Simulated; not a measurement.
KNbO₃:
Space group R3m, hexagonal axes (No. 160); a = b = 5.7369 Å, c = 7.0642 Å, α = β = 90.00°, γ = 120.00°

```csv
atom,site,symmetry,x,y,z
K,3a,3m,0.0000,0.0000,0.9876
Nb,3a,3m,0.0000,0.0000,0.5009
O,9b,.m,0.1685,0.3371,0.3017
```
(The calculation used a cell of 5 atoms; values per cell refer to that cell.)

Relaxed at zero pressure with PBE in a plane-wave PAW code.

### Question
The volume is lowered by 3 % and shape and atoms relax at that volume. What pressure results, and how do the axes share the change?

### Answer
3.5 GPa; a -1.0 %, b -1.0 %, c -1.1 %; the energy rises by 4 meV/atom.

### Question
Give the new structure.

### Answer

Space group R3m, hexagonal axes (No. 160); a = b = 5.682 Å, c = 6.986 Å, α = β = 90.00°, γ = 120.00°

```json
[
 {"atom": "K", "site": "3a", "symmetry": "3m", "x": "0.0000", "y": "0.0000", "z": "0.9859"},
 {"atom": "Nb", "site": "3a", "symmetry": "3m", "x": "0.0000", "y": "0.0000", "z": "0.4978"},
 {"atom": "O", "site": "9b", "symmetry": ".m", "x": "0.1674", "y": "0.3348", "z": "0.3032"}
]
```

The phase is kept; no other phase was compared at this pressure.

This is a known low-temperature phase of the composition, computed here at zero pressure and temperature. The PBE relaxation kept the symmetry of its start; of distortions, only those at the zone centre were tested. No spin polarisation was allowed.

Potentials: the later of the program's two PAW sets.
